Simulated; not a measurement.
HfP4Si2:
```yaml
crystal:
  lattice:
    - [3.61727, 0.00000, 0.00000]
    - [-1.80863, 3.13264, 0.00000]
    - [0.00000, 0.00000, 45.00000]
  atoms:
    - { symbol: P, position: [0.33333, 0.66667, 0.39528] }
    - { symbol: Si, position: [0.66667, 0.33333, 0.41665] }
    - { symbol: P, position: [0.66667, 0.33333, 0.46608] }
    - { symbol: Hf, position: [0.00000, 0.00000, 0.50000] }
    - { symbol: P, position: [0.33333, 0.66667, 0.53392] }
    - { symbol: Si, position: [0.33333, 0.66667, 0.58335] }
    - { symbol: P, position: [0.66667, 0.33333, 0.60472] }
```
Free-standing layer in the xy plane with vacuum along z and no interaction between images.

Relaxed with PBE.

Question: All from PBE (plane waves, PAW), unless another level is named. Give the highest zone-centre frequency.

Answer: 540 cm^-1.

Question: Predict the dynamical stability at Γ.

Answer: no clearly imaginary mode.

Space group P-3m1 (MA2Z4 (octahedral core, outer Z over the far inner Z)-type). The layer was typed in or built on a layer type; whether it exists free-standing was not checked. Symmetry was held in the PBE relaxation. The run is not spin-polarised. As this level gives no gap, phonon frequencies hold no LO–TO term and depend on the k-mesh and smearing (Fermi–Dirac, 0.1 eV here). Spin–orbit coupling is left out wherever it is not named.

Potentials: the later of the program's two PAW sets.
